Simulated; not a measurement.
A plane-wave DFT run (scalar-relativistic PAW potentials unless the input names others): input and command.

```yaml
crystal:
  lattice:
    - [1.6593336798, 0.9580167467, 5.6148886879]
    - [-1.6593336798, 0.9580167467, 5.6148886879]
    - [0.0, -1.9160334934, 5.6148886879]
  atoms:
    - { symbol: Xx, position: [-0.0057364359, -0.0057364359, -0.0057364359] }
    - { symbol: Zr, position: [0.5044344969, 0.5044344969, 0.5044344969] }
    - { symbol: "N", position: [0.2320640603, 0.2320640603, 0.2320640603] }
    - { symbol: "N", position: [0.7554690853, 0.7554690853, 0.7554690853] }
basis:
  ecutwfc: 420
kpoints:
  mp_grid: { grid: [12, 12, 12] }
hamiltonian:
  xc: pbe
scf:
  occupations: { method: gaussian, width: 0.05 }
  max_iter: 50
output:
  forces: true
  eigenvalues: true
  stress: true
```

```bash
dft run input.yaml --threads 2 --pin off --max-ram 5120MiB --backend cpu --events-out ev --progress --plain --runs-dir out
```

**Question.** What is wrong with this input?

**Answer.** The program refuses it, because of an unknown element (crystal.atoms[0].symbol: "Ca" → "Xx"). With the sound run's settings it is accepted.

Abridged log:
```
Error: YAML parse error: error: line 7 column 17: `Xx` is not an element symbol (H … Og, case-exact)
 --> <input>:7:17
  |
5 |     - [0.0, -1.9160334934, 5.6148886879]
6 |   atoms:
7 |     - { symbol: Xx, position: [-0.0057364359, -0.0057364359, -0.0057364359] }
  |                 ^ `Xx` is not an element symbol (H … Og, case-exact)
8 |     - { symbol: Zr, position: [0.5044344969, 0.5044344969, 0.5044344969] }
9 |     - { symbol: "N", position: [0.2320640603, 0.2320640603, 0.2320640603] }
  |
```